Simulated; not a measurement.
Problem. Each is relaxed and computed with plane-wave PAW LDA. Which is the only one with a gap?
A. SrP3, C2/m (Pearson symbol mS32)
B. GaP, zinc blende
C. Mo3P, I-42m (Mo on 8i, Mo on 8i, Mo on 8g, P on 8f)
D. Ti4P3, I-43d (P on 12a, Ti on 16c)

Solution. B, GaP, zinc blende. GaP: gap 1.38 eV (indirect); Ti4P3: metal; SrP3: metal; Mo3P: metal. Standing as an ambient phase not checked: Ti4P3, I-43d (P on 12a, Ti on 16c); SrP3, C2/m (Pearson symbol mS32); Mo3P, I-42m (Mo on 8i, Mo on 8i, Mo on 8g, P on 8f). All cells were relaxed under the symmetry of their starts (and spin orders); stability against distortions was not tested throughout. Rows with no word on spin ran without spin polarisation. Scalar-relativistic: spin–orbit coupling is off unless named, which matters more the heavier the elements.

Potentials: the later of the program's two PAW sets.
